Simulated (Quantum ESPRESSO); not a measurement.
Field gradients of Cs2NaLaBr6 from a PBE PAW density (pw.x of a modified build of Quantum ESPRESSO, JTH datasets) with the all-electron reconstruction of Petrilli and co-workers, 30 Ha, k-mesh 4×4×4 through Γ:

```
CELL_PARAMETERS angstrom
      0.00000     5.93009     5.75395
      5.93009     0.00000     5.75395
      5.93009     5.93009     0.00000
ATOMIC_POSITIONS crystal
  Cs 0.75000 0.75000 0.75000
  Cs 0.25000 0.25000 0.25000
  Na 0.00000 0.00000 0.00000
  La 0.50000 0.50000 0.50000
  Br 0.25213 0.74787 0.74787
  Br 0.74787 0.25213 0.25213
  Br 0.74787 0.25213 0.74787
  Br 0.25213 0.74787 0.25213
  Br 0.75243 0.75243 0.24757
  Br 0.24757 0.24757 0.75243
```
The cell was made here from a computed Materials Project entry: strained by -2 % along the cube axis and by +1 % across it, atoms relaxed (PBE without dispersion, pw.x of Quantum ESPRESSO, symmetry kept). The parent is Cs2NaLaBr6 in Fm-3m; whether this form has been observed was not checked. Stability against distortions was not tested. The run has no spin polarisation.

Vzz is the sum of three terms, each taken along its main axis: the smooth valence density, the ions (nucleus and frozen core) with the augmentation charges of all other spheres, and the all-electron minus smooth density in the atom's own sphere. The split hangs on the datasets.  Cores are frozen. Against all-electron runs on small test molecules, this scheme's |Vzz| missed by −5 % on Br. Na, La had no test against all-electron runs. Spin–orbit coupling is left out, a limit on La.

| site | smooth valence density | ions and other spheres | own sphere | Vzz (a.u.) |
|---|---|---|---|---|
| Na (atom 3) | -0.033 | 0.031 | … | … |
| La (atom 4) | -0.007 | 0.008 | … | … |
| Br1 (atoms 5, 6, 7, 8) | -0.173 | 0.188 | … | … |
| Br2 (atoms 9, 10) | -0.190 | 0.204 | … | … |

**Question.** Some entries are withheld; supply them.

**Answer.** 
- Na (atom 3), own sphere: -0.039
- Na (atom 3), Vzz (a.u.): -0.040
- La (atom 4), own sphere: -0.180
- La (atom 4), Vzz (a.u.): -0.179
- Br1 (atoms 5, 6, 7, 8), own sphere: 0.591
- Br1 (atoms 5, 6, 7, 8), Vzz (a.u.): 0.606
- Br2 (atoms 9, 10), own sphere: 0.556
- Br2 (atoms 9, 10), Vzz (a.u.): 0.570
